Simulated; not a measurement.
Data:

HfS:
Space group P-6m2 (No. 187); a = b = 3.397 Å, c = 3.453 Å, α = β = 90.00°, γ = 120.00°

| atom | site | symmetry | x | y | z |
|---|---|---|---|---|---|
| Hf | 1a | -6m2 | 0.0000 | 0.0000 | 0.0000 |
| S | 1f | -6m2 | 0.6667 | 0.3333 | 0.5000 |

This is the PBE-relaxed structure.

### Question
All from PBE (plane waves, PAW), unless another level is named. Estimate the electronic character.

### Answer
metallic (no gap).

### Question
And the density of states at the Fermi level?

### Answer
0.04 states/eV per atom (mean over ±0.08 eV).

### Question
What about the formation energy from the elements (no fitted shifts)?

### Answer
-1.50 eV/atom.

The first step of the workflow began from a Materials Project structure, measured or hypothetical; the Crystallography Open Database copy checked does not list it. Its standing as an ambient phase is unchecked. The cell was relaxed with PBE under the symmetry of its start; whether a distortion lowers the energy is not shown. No spin polarisation was allowed. A small band overlap can be real or an error of a semilocal functional. The references are the lowest solids computed at this level, not always the standard phases. Spin–orbit coupling is left out wherever it is not named.

Potentials: the later of the program's two PAW sets.
